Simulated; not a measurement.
AlV₂C:
```
AlV2C
1.0
    2.87871     0.00000     0.00000
   -1.43935     2.49303     0.00000
    0.00000     0.00000    13.02097
Al V C
2 4 2
Direct
  0.33333   0.66667   0.25000
  0.66667   0.33333   0.75000
  0.33333   0.66667   0.58511
  0.66667   0.33333   0.41489
  0.66667   0.33333   0.08511
  0.33333   0.66667   0.91489
  0.00000   0.00000   0.00000
  0.00000   0.00000   0.50000
```

Relaxed with PBEsol.

Decompose the optical modes at the zone centre into irreducible representations, and say which are infrared and Raman allowed.

Point group 6/mmm: Γ_opt = A1g + 2A2u + 2B1g + 2B2u + E1g + 2E1u + 2E2g + 2E2u. Infrared: A2u, E1u. Raman: A1g, E1g, E2g.

Assign frequencies (DFPT, DFT-PBEsol with PAW potentials).

E2u 110, E2g 162, B2u 165, E1u 195, B1g 267, E2g 268, E1g 268, A2u 354, A1g 366, B1g 394, A2u 688, B2u 688, E1u 722, E2u 723 cm⁻¹.

Subscripts of B labels follow the axes of the standard setting.

Space group P6_3/mmc. The cell was relaxed with PBEsol under the symmetry of its start; of distortions, only those at the zone centre were tested. The run is not spin-polarised. As this level gives no gap, phonon frequencies hold no LO–TO term and depend on the k-mesh and smearing (Fermi–Dirac, 0.1 eV here).

Potentials: the later of the program's two PAW sets.
